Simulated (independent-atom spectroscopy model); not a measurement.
Simulated microprobe data: single-scattering Monte Carlo (8000 tracks, Dirac elastic cross sections, Joy-Luo stopping), k-ratios against notional pure-element standards, absorption on the way out, no fluorescence or Coster-Kronig feeding. H to Be give no line.

Question: At 20 keV and take-off angle 52.5° a compound of density 4.43 g/cm³ gives the k-ratios Zr Lα 0.260, Se Lα 0.402, S Kα 0.125. It holds only these elements. What is its simplest formula?

Answer: The composition follows by iterating the matrix correction: Zr₂Se₃S₃, with mass fractions Zr 35.4 %, Se 45.9 %, S 18.7 %. The matrix corrections, mass fraction over k-ratio, are Zr 1.36, Se 1.14, S 1.49; the escaping fractions of the generated X-rays are Zr 0.59, Se 0.63, S 0.53.

Run: 0.67 s of CPU time on 1 thread of Intel(R) Xeon(R) Processor @ 2.60GHz (shared host), peak memory 0.87 GiB. The time includes the standards where they had not yet been cached.
